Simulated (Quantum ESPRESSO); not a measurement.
```
CaClHO
1.0
    3.86984     0.00000     0.00000
   -1.93492     3.35138     0.00000
    0.00000     0.00000     9.80983
Ca H Cl O
2 2 2 2
Direct
  0.33333   0.66667   0.00007
  0.66667   0.33333   0.50007
  0.00000   0.00000   0.16286
  0.00000   0.00000   0.66286
  0.33333   0.66667   0.31667
  0.66667   0.33333   0.81667
  0.00000   0.00000   0.06812
  0.00000   0.00000   0.56812
```
The cell was made here from a computed Materials Project entry: H3 and its equivalents moved by 0.04 Å along (0.00, 0.00, -1.00), space group kept. The parent is CaHClO in P6₃mc; whether this form has been observed was not checked. Stability against distortions was not tested.

A lattice sum over point charges, one formal value an element (Ca +2, H +1, Cl -1, O -2), with no Sternheimer factor, costs far less than a self-consistent run. Taken along the main axis of each site's self-consistent tensor, it gives:

| site | V along that axis, point charges (a.u.) |
|---|---|
| Ca (atoms 1, 2) | 0.026 |
| H (atoms 3, 4) | -0.733 |
| Cl (atoms 5, 6) | 0.008 |
| O (atoms 7, 8) | 0.319 |

Task: How do the values of the PAW reconstruction of the field gradient on a scalar-relativistic PBE ground state (a modified build of Quantum ESPRESSO, JTH datasets) compare?

Result: 
```tsv
site	Vzz, PAW (a.u.)	PAW over point charges
Ca	0.397	15
H	0.582	-0.8
Cl	0.199	23
O	1.084	3.4
```
Along that axis the sign differs on H.  Cores are frozen. Against all-electron runs on small test molecules, this scheme's |Vzz| missed by −3 to +1 % on H, −3 to −9 % on Cl, −2 to +6 % on O. Ca had no test against all-electron runs.
